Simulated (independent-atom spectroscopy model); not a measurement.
Simulated: specular X-ray reflectivity by Parratt recursion with Névot-Croce roughness and Henke factors; no beam divergence or background; θ is the grazing angle of incidence, not 2θ. Photon energy 8047.8 eV (λ = 1.5406 Å).

Question: A film of SiO₂ lies on GaAs (density 5.32 g/cm³, roughness 0.38 nm). What thickness, density and surface roughness give this curve?

```
θ (°)  log₁₀ R
 0.07     0.00
 0.09    -0.01
 0.11    -0.01
 0.13    -0.01
 0.15    -0.01
 0.17    -0.02
 0.19    -0.03
 0.21    -0.17
 0.23    -0.09
 0.25    -0.20
 0.27    -0.13
 0.29    -0.14
 0.31    -0.47
 0.33    -0.72
 0.35    -1.02
 0.37    -1.83
 0.39    -1.63
 0.41    -1.42
 0.43    -1.73
 0.45    -2.67
 0.47    -2.11
 0.49    -1.86
 0.51    -2.12
 0.53    -3.07
 0.55    -2.58
 0.57    -2.21
 0.59    -2.37
 0.61    -3.16
 0.63    -3.08
 0.65    -2.54
 0.67    -2.58
 0.69    -3.14
 0.71    -3.70
 0.73    -2.89
 0.75    -2.78
 0.77    -3.13
 0.79    -4.17
 0.81    -3.29
 0.83    -3.00
 0.85    -3.17
 0.87    -3.98
 0.89    -3.79
 0.91    -3.26
 0.93    -3.26
 0.95    -3.76
 0.97    -4.42
 0.99    -3.58
 1.01    -3.41
 1.03    -3.68
 1.05    -4.60
 1.07    -4.00
 1.09    -3.61
 1.11    -3.69
 1.13    -4.30
 1.15    -4.55
 1.17    -3.88
 1.19    -3.78
 1.21    -4.12
 1.23    -4.98
 1.25    -4.24
```

Answer: The curve was made with thickness 49.1 nm, density 1.92 g/cm³ and roughness 0.55 nm. In a fit the fringe spacing fixes the thickness, the fringe contrast the density (the film is lighter than the substrate, whose critical angle can dominate), and the decay at high angle the roughness. Three successive clear minima on this grid, from 1.05° to 1.23°, give λ/(2Δsin θ) ≈ 49 nm without a refraction correction.
